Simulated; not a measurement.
LiBeSb:
```cif
data_Be2Li2Sb2
_chemical_formula_sum 'Li2 Be2 Sb2'
_space_group_name_H-M_alt 'P63mc'
_space_group_IT_number 186
_space_group_name_Hall 'P 6c -2c'
_cell_length_a 4.16137
_cell_length_b 4.16137
_cell_length_c 6.77125
_cell_angle_alpha 90.000
_cell_angle_beta 90.000
_cell_angle_gamma 120.000
loop_
_atom_site_label
_atom_site_type_symbol
_atom_site_symmetry_multiplicity
_atom_site_Wyckoff_symbol
_atom_site_fract_x
_atom_site_fract_y
_atom_site_fract_z
_atom_site_occupancy
Li1 Li 2 a 0.00000 0.00000 0.15457 1
Be1 Be 2 b 0.33333 0.66667 0.00600 1
Sb1 Sb 2 b 0.33333 0.66667 0.38944 1
```

Relaxed at zero pressure with DFT-r²SCAN with PAW potentials.

Q: The volume is lowered by 9 % and shape and atoms relax at that volume. What pressure results, and how do the axes share the change?

A: 6.6 GPa; a -2.9 %, b -2.9 %, c -3.4 %; the energy rises by 29 meV/atom.

Q: The gap sampled on the k-mesh is 1.13 eV before. And after?

A: 1.04 eV.

Q: Give the new structure.

A: 
Space group P6₃mc (No. 186); a = b = 4.039 Å, c = 6.542 Å, α = β = 90.00°, γ = 120.00°

| atom | site | symmetry | x | y | z |
|---|---|---|---|---|---|
| Li | 2a | 3m. | 0.0000 | 0.0000 | 0.1544 |
| Be | 2b | 3m. | 0.3333 | 0.6667 | 0.0061 |
| Sb | 2b | 3m. | 0.3333 | 0.6667 | 0.3895 |

The phase is kept; no other phase was compared at this pressure.

Space group P6_3mc. The first step of the workflow began from a Materials Project structure, measured or hypothetical; the Crystallography Open Database files this formula in space group No. 186, but the cells were not matched. Whether it is the stable phase at ambient conditions was not checked. Symmetry was held in the r²SCAN relaxation; of distortions, only those at the zone centre were tested. Scalar-relativistic: spin–orbit coupling is off unless named, which matters more the heavier the elements.

Potentials: the later of the program's two PAW sets.
